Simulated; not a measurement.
With plane-wave PAW PBE, ScBRh₃ in the cubic perovskite structure (Pm-3m) relaxes to a = 4.118 Å. Sc has 12 nearest neighbours from 2.91 Å (cuboctahedral); B has 6 nearest neighbours from 2.06 Å (octahedral). Against the elements it lies at -0.76 eV/atom, with no fitted shifts.

Electronic character: metallic (no gap). Gap from PBE with spin–orbit coupling: none (metallic).

An equation-of-state fit gives a bulk modulus of 197 GPa. The relaxed-ion elastic constants in GPa are C11 = 388, C12 = 102, C44 = 76.4. The elastic constants imply a Debye temperature near 465 K. The highest mode at Γ lies at 559 cm^-1. Bader charges are Sc +1.61, B -0.03, Rh -0.53 e.

The workflow started from a Materials Project entry (that database holds measured and hypothetical structures alike); the Crystallography Open Database files this formula in space group No. 221, but the cells were not matched. Its standing as an ambient phase is unchecked. The PBE relaxation kept the symmetry of its start; of distortions, only those at the zone centre were tested. The run is not spin-polarised. As this level gives no gap, shear constants depend on the k-mesh and smearing (Fermi–Dirac, 0.1 eV here). As this level gives no gap, phonon frequencies hold no LO–TO term and depend on the k-mesh and smearing (Fermi–Dirac, 0.1 eV here). The references are the lowest solids computed at this level, not always the standard phases. Spin–orbit coupling is left out wherever it is not named.

Potentials: the later of the program's two PAW sets.
